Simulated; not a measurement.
## Polymorphs of HfBe2Si2

All numbers below come from an electronic-structure code, DFT PBE, scalar-relativistic, plane waves, PAW. Settings: cutoff 420 eV, Γ-centred meshes spaced at most about 0.3 Å⁻¹, and about 0.25 Å⁻¹ or finer for metals (2π included), Gaussian smearing. No spin polarisation.

Formation energies are uncorrected and refer to the elements' standard structures at the same level.

Temperature and zero-point effects are left out. The comparison covers the computed candidates alone. For metals, differences of a few meV/atom aren't resolved. Spin–orbit coupling, which can matter for Hf, is left out.

Invented guesses were relaxed alike, and ends that match in structure were merged. ΔE counts from the first row. Coordination counts Si atoms around Be and Hf (those within 1.25 times the shortest such distance or 1.15 times the sum of covalent radii; a plus sign parts nearer from farther groups; the shortest distance is added where it is long for a bond; a slash parts the counts of unlike sites). The ends were matched against large subsets of the Crystallography Open Database and the Materials Project, so a missing match doesn't prove that a structure is unreported.

```tsv
#	reached from	type and space group	atoms	Å³/atom	coordination	ΔE (meV/atom)	gap on mesh (eV)	in databases
1	a relaxed cell, shaken at random and relaxed again	C2/m (No. 12)	5	14.2	Hf 6, Be 4	0	0.00	no match
2	CaCu2S2 type (P-3m1)	P-3m1 (No. 164)	5	14.5	Hf 6, Be 3+1	21	0.00	no match
3	KCu2Se2 type (Fmmm), changed on relaxing	ThCr2Si2, I4/mmm (No. 139)	5	13.4	Hf 8, Be 4	123	0.00	no match
4	ErFe2B2 type (I4/mmm)	ThCr2Si2, I4/mmm (No. 139)	5	12.7	Hf 8, Be 4	161	0.00	no match
5	random cell	P6/mmm (No. 191)	5	15.0	Hf 12, Be 2	781	0.00	no match
6	random cell	P4/mmm (No. 123)	5	25.5	Hf 4, Be 4 from 2.5 Å/8 from 3.6 Å	1412	0.00	no match
7	random cell	P6/mmm (No. 191)	5	18.8	Hf 12 from 4.2 Å, Be 6 from 2.5 Å	1416	0.00	no match
```

The lowest: Space group C2/m (No. 12), monoclinic, a = 6.572 Å, b = 3.787 Å, c = 5.763 Å, β = 97.2°. Hf is surrounded by 6 Si at 2.76–2.83 Å and 6 Be at 2.77–2.82 Å; around Be lie 3 Si at 2.18–2.19 Å, 1 Si at 2.39 Å and 3 Hf at 2.77–2.82 Å; Si has 3 Be at 2.18–2.19 Å, 1 Be at 2.39 Å, 1 Si at 2.64 Å and 3 Hf at 2.76–2.83 Å. Its energy over the elements is −0.22 eV/atom. Whether it is stable depends on the other phases of the system, which aren't compared here. An observed structure of this formula, if there is one, may be missing.

Space group C2/m (No. 12). a = 6.572 Å, b = 3.787 Å, c = 5.763 Å, α = 90.00°, β = 97.17°, γ = 90.00°
```tsv
atom	site	symmetry	x	y	z
Hf	2a	2/m	0.0000	0.0000	0.0000
Be	4i	m	0.7925	0.5000	0.6929
Si	4i	m	0.8753	0.5000	0.3015
```

The second: Space group P-3m1 (No. 164), trigonal, a = 3.785 Å, c = 5.827 Å. Hf is surrounded by 6 Be at 2.76 Å and 6 Si at 2.78 Å; Be is surrounded by 3 Si at 2.19 Å, 1 Si at 2.42 Å and 3 Hf at 2.76 Å; around Si lie 3 Be at 2.19 Å, 1 Be at 2.42 Å and 3 Hf at 2.78 Å. Shaken at random and relaxed again, row 2 falls into row 1, 21 meV/atom lower, so it is a saddle point or a shallow minimum. Cells without such a test can be saddle points.

```
CELL_PARAMETERS angstrom
3.78499 0.00000 0.00000
-1.89249 3.27789 0.00000
0.00000 0.00000 5.82709
ATOMIC_POSITIONS crystal
Hf 0.00000 0.00000 0.00000
Be 0.33333 0.66667 0.29053
Be 0.66667 0.33333 0.70947
Si 0.33333 0.66667 0.70586
Si 0.66667 0.33333 0.29414
```

Some structure types and database cells were kept out of the candidates from the start, so a known form may be missing.
